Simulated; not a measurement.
In DFT-PBE with PAW potentials, V₂SiN in the hexagonal phase (P6_3/mmc; V on 4f, Si on 2d, N on 2a) relaxes to a = 2.930 Å, c = 12.066 Å. N has 6 nearest neighbours from 2.01 Å (octahedral). Its formation energy from the elements is -0.77 eV/atom, with no fitted shifts.

Electronic character: metallic (no gap). The magnetic state found is non-magnetic (starting moments vanished).

An equation-of-state fit gives a bulk modulus of 202 GPa.

The start of the workflow was typed in or built on a structure type; neither database checked (COD, Materials Project) lists it. Whether it is the stable phase at ambient conditions was not checked. Symmetry was held in the PBE relaxation; its stability against distortions is not shown here. The workflow began spin-polarised and lost its moments. The references are the lowest solids computed at this level, not always the standard phases (solids in place of the gases).

Potentials: the earlier of the program's two PAW sets.
